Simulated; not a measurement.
LiIn in space group Fd-3m (No. 227; In on 8a, Li on 8b) at seven volumes, the unnamed program at the PBE level (PAW), scaled uniformly. One row is withheld.

| V (Å³/atom) | P (GPa) |
|---|---|
| 18.707 | 3.86 |
| 19.324 | ? |
| 19.941 | 1.07 |
| 20.557 | -0.01 |
| 21.174 | -0.92 |
| 21.791 | -1.69 |
| 22.408 | -2.33 |

Fit the shown pressures and predict the withheld one.

P = (3/2)B₀(x^(7/2) − x^(5/2))[1 + (3/4)(B′ − 4)(x − 1)] with x = (V₀/V)^(2/3). Least squares on the six rows gives V₀ = 20.551 Å³/atom, B₀ = 33.0 GPa, B′ = 4.65. At V = 19.324, x = 1.0419 and P = 2.34 GPa. The run itself gave 2.33 GPa.

The workflow started from an entry of the Crystallography Open Database (COD). Its standing as an ambient phase is unchecked. The PBE relaxation kept the symmetry of its start; whether a distortion lowers the energy is not shown.

Potentials: the later of the program's two PAW sets.
